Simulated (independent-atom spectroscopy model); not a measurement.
# Mn₂As: neutron scattering length density

Material: Mn₂As, density 6.882 g/cm³ (from a cell in the Crystallography Open Database). Calculated from tabulated bound coherent scattering lengths (real part) and cross sections, with absorption scaled as 1/v; nuclear scattering only.

Input settings:

```yaml
task: "neutron"
elements: ["Mn", "As"]
counts: [2, 1]
density: 6.882   # g/cm^3
wavelength: 1.0   # A
hydrogen: "none present"
```

Wavelength 1 Å.

- Scattering length density: -0.206 × 10⁻⁶ Å⁻²
- Critical q: none (negative SLD)
- Absorption coefficient: 0.388 cm⁻¹
- Incoherent coefficient: 0.0193 cm⁻¹
- N × coherent cross section (no crystal structure): 0.200 cm⁻¹
- 1/e length, absorption and incoherent: 24.6 mm
- X-ray scattering length density at Cu Kα (rₑNΣf₁, Henke): 51.2 × 10⁻⁶ Å⁻²
